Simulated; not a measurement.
ZrAg in space group Cmcm (No. 63; Zr on 4c, Ag on 4c) at seven volumes, PBEsol (plane waves, PAW), shape and atoms relaxed at each. One row is withheld.

```tsv
V (Å³/atom)	P (GPa)
17.518	13.41
18.096	8.20
18.673	3.77
19.251	0.00
19.828	-3.22
20.406	-5.94
20.983	?
```

Q: Fit the shown pressures and predict the withheld one.

A: P = (3/2)B₀(x^(7/2) − x^(5/2))[1 + (3/4)(B′ − 4)(x − 1)] with x = (V₀/V)^(2/3). Least squares on the six rows gives V₀ = 19.251 Å³/atom, B₀ = 116 GPa, B′ = 4.35. At V = 20.983, x = 0.9442 and P = -8.29 GPa. The run itself gave -8.26 GPa.

The start of the workflow was typed in or built on a structure type; neither database checked (COD, Materials Project) lists it. COD files the formula under space group No. 129, so this cell is another polymorph or a model. Whether it is the stable phase at ambient conditions was not checked. The PBEsol relaxation kept the symmetry of its start; its stability against distortions is not shown here. No spin polarisation was allowed.

Potentials: the earlier of the program's two PAW sets. The files were generated under PBE; for other functionals the program regenerates the frozen cores, and for LDA and PBEsol the local potential too.
